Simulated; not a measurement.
## Data sheet: P2Ru (DFT)

P2Ru:
```xyz
6
Lattice="5.1026 0.0000 0.0000 0.0000 5.8686 0.0000 0.0000 0.0000 2.8620" Properties=species:S:1:pos:R:3 pbc="T T T"
P      1.7223     5.1164     1.4310
P      3.3804     0.7522     1.4310
P      4.2736     3.6865     0.0000
P      0.8290     2.1821     0.0000
Ru     2.5513     2.9343     1.4310
Ru     0.0000     0.0000     0.0000
```

Space group Pnnm (No. 58); conventional cell a = 5.1026 Å, b = 5.8686 Å, c = 2.8620 Å, α = β = γ = 90.00°.

Method: PBEsol (plane waves, PAW). The cell and atoms are relaxed at this level. Other levels are named where they apply.

### Cell and energy

```yaml
volume_per_atom: 14.28 Å³
density: 6.32 g/cm³
Formation energy from the elements (no fitted shifts): -0.71 eV/atom
```

### Electronic structure

```yaml
band_gap: 0.46 eV (indirect)
valence_band_maximum: at T (k = 0.000, 0.500, 0.500 in fractions of the reciprocal vectors)
conduction_band_minimum: on the Γ–Z line, 45 % of the way from Γ (k = 0.000, 0.000, 0.227 in fractions of the reciprocal vectors) (2 equivalent valleys)
smallest_direct_gap_on_the_standard_path: 1.28 eV
electron_effective_mass: 0.38, 0.76, 1.8 mₑ (principal values)
Electron effective mass with spin–orbit coupling: 0.38, 0.78, 1.8 mₑ (principal values)
Hole effective mass with spin–orbit coupling: 0.16, 0.30, 0.46 mₑ (principal values)
HSE06 gap on the PBEsol cell: 1.07 eV
Gap with spin–orbit coupling: 0.46 eV
```

### Mechanics

```yaml
Bulk modulus (Birch–Murnaghan fit): 2040 kbar
Pressure derivative B′: 4.6
Elastic constants (relaxed ions, GPa): C11 = 409, C22 = 516, C33 = 342, C12 = 137, C13 = 132, C23 = 48.5, C44 = 93.3, C55 = 190, C66 = 172
mechanical_stability: stable (all eigenvalues of C positive)
hill_bulk_and_shear_moduli: 208 and 148 GPa
Young's modulus: 358 GPa
Poisson's ratio: 0.21
debye_temperature_from_the_elastic_constants: 656 K
```

### Dielectric response

```yaml
Electronic dielectric constant ε∞ (DFPT): 20.2 (xx), 21.7 (yy), 16.2 (zz)
Born charges (a third of the trace): P +3.07, Ru -6.14 e
```

### Charges

```yaml
bader_charges: P -0.04, Ru +0.07 e
```

The workflow started from a Materials Project entry (that database holds measured and hypothetical structures alike); the Crystallography Open Database files this formula in space group No. 58, but the cells were not matched. Its standing as an ambient phase is unchecked. The PBEsol relaxation kept the symmetry of its start; its stability against distortions is not shown here. No spin polarisation was allowed. The references are the lowest solids computed at this level, not always the standard phases. Spin–orbit coupling is left out wherever it is not named.

Potentials: the later of the program's two PAW sets.
